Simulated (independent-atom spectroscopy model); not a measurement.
Er₂Al: neutron scattering length density

Material: Er₂Al, density 7.903 g/cm³ (from a DFT-relaxed cell). Calculated from tabulated bound coherent scattering lengths (real part) and cross sections, with absorption scaled as 1/v; nuclear scattering only. The compound holds a resonant absorber, so the scattering length and the 1/v rule are uncertain.

Wavelength 1.54 Å.

```
Scattering length density                                : 2.51 × 10⁻⁶ Å⁻²
Critical q                                               : 0.0112 Å⁻¹
Absorption coefficient                                   : 3.59 cm⁻¹
Incoherent coefficient                                   : 0.0291 cm⁻¹
N × coherent cross section (no crystal structure)        : 0.221 cm⁻¹
1/e length, absorption and incoherent                    : 2.76 mm
X-ray scattering length density at Cu Kα (rₑNΣf₁, Henke) : 48.3 × 10⁻⁶ Å⁻²
```
